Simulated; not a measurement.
**Zn4Se and its competing phases**

Theory: DFT PBE, scalar-relativistic, plane waves, PAW. Settings: cutoff 420 eV, Γ-centred meshes spaced at most about 0.3 Å⁻¹, and about 0.25 Å⁻¹ or finer for metals (2π included), Gaussian smearing. No spin polarisation.

The zero of energy is the elements' standard structures at the same level; no fitted shifts are applied.

These are static total energies at zero pressure. The reference form of Se is held partly by dispersion forces, which this level lacks.

The competitors are the elements and 2 reference phases of this chemical system (from databases or known types: ZnSe, ZnSe2), relaxed at the same level; other known phases may be missing.

The candidate was reached from: SnI4 type (P-43m).

```cif
data_structure
_symmetry_space_group_name_H-M 'P-43m'
_symmetry_Int_Tables_number 215
_cell_length_a 4.6307
_cell_length_b 4.6307
_cell_length_c 4.6307
_cell_angle_alpha 90.000
_cell_angle_beta 90.000
_cell_angle_gamma 90.000
_cell_volume 99.30
loop_
_atom_site_label
_atom_site_type_symbol
_atom_site_symmetry_multiplicity
_atom_site_Wyckoff_symbol
_atom_site_fract_x
_atom_site_fract_y
_atom_site_fract_z
_atom_site_occupancy
Zn1 Zn 4 e 0.30316 0.30316 0.30316 1
Se1 Se 1 a 0.00000 0.00000 0.00000 1
```

Q: Into what would it decompose?

A: Its formation energy is 0.076 eV/atom. The lowest competing mixture at this composition is this:

```
phase      space group             source  share of atoms  ΔE_f (eV/atom)
   Zn                -            element          0.6000         -0.0039
 ZnSe  F-43m (No. 216)  Materials Project          0.4000          -0.713
```

The lowest database cell of Zn (-0.0039) lies slightly below the reference, hence the non-zero entry.

The mixture lies at -0.288 eV/atom, and the candidate lies 0.36 eV/atom above it. The candidate matches no cell in the subsets of the Crystallography Open Database and the Materials Project at hand. A phase this far over the hull is unlikely to be made.
